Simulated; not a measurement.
Here is the system:

MoS:
```
CELL_PARAMETERS angstrom
      2.97051     0.00000     0.00000
      0.00000     2.97051     0.00000
      0.00000     0.00000     2.97051
ATOMIC_POSITIONS crystal
  Mo 0.00000 0.00000 0.00000
  S  0.50000 0.50000 0.50000
```

This is the PBEsol-relaxed structure.

Question: All from PBEsol in a plane-wave PAW code, unless another level is named. Give the electronic character.

Answer: metallic (no gap).

Question: And the formation energy from the elements (no fitted shifts)?

Answer: -0.34 eV/atom.

Question: Predict the gap with spin–orbit coupling.

Answer: none (metallic).

Space group Pm-3m (CsCl type). A made-up cell: these elements were put on the sites of a structure type; neither database checked (COD, Materials Project) lists it. Whether it is the stable phase at ambient conditions was not checked. Symmetry was held in the PBEsol relaxation; whether a distortion lowers the energy is not shown. The run is not spin-polarised. The references are the lowest solids computed at this level, not always the standard phases. Scalar-relativistic: spin–orbit coupling is off unless named, which matters more the heavier the elements.

Potentials: the earlier of the program's two PAW sets. The files were generated under PBE; for other functionals the program regenerates the frozen cores, and for LDA and PBEsol the local potential too.
